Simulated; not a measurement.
**Collinear states of Fe3Rh**

All numbers below come from DFT r2SCAN, scalar-relativistic, plane waves, PAW.

```
Fe Rh
1.0
     0.00000    2.93040    2.93040
     2.93040    0.00000    2.93040
     2.93040    2.93040    0.00000
Fe Rh
3 1
Cartesian
  4.3956 4.3956 4.3956
  1.4652 1.4652 1.4652
  0.0000 0.0000 0.0000
  2.9304 2.9304 2.9304
```

- plane-wave cutoff: 500 eV
- Γ-centred k-mesh: 12×12×12
- occupation rule: Gaussian smearing, 0.1 eV
- list of starting moments (μB, in atom order): 4 4 4 1
- check for lower electronic states after the SCF: off

Signs run over the atoms with starting moments. r2SCAN tends to overstate moments in metals, so a weak moment here may be absent in the real material. Site moments are spin moments in atom-centred spheres that scale with the neighbour distance. The states are those that the runs reached from these starts; a lower one can exist.

Question: Order the starts by the energy of the state that they reach, lowest first.
A. ferrimagnetic in the cell, signs +-+-
B. no spin
C. ferromagnetic

Answer: C (0.00 meV/atom), A (257 meV/atom), B (1238 meV/atom).

| start | ends | energy above lowest (meV/atom) | site moments (μB) | gap on mesh (eV) | P (GPa) |
| --- | --- | --- | --- | --- | --- |
| no spin | non-magnetic | 1238 | none over 0.05 | metal | -24.4 |
| ferromagnetic | ferromagnetic | 0.00 | Fe +3.12 (×2), Fe +2.81, Rh +1.00 | metal | 0.1 |
| ferrimagnetic in the cell, signs +-+- | ferrimagnetic | 257 | Fe +2.98, Fe -3.11, Fe +2.63 | metal | -0.1 |

Cost: 3 runs of about 2.2 core-minutes in all, on Intel Xeon Platinum 8581C (Emerald Rapids) (shared hosts).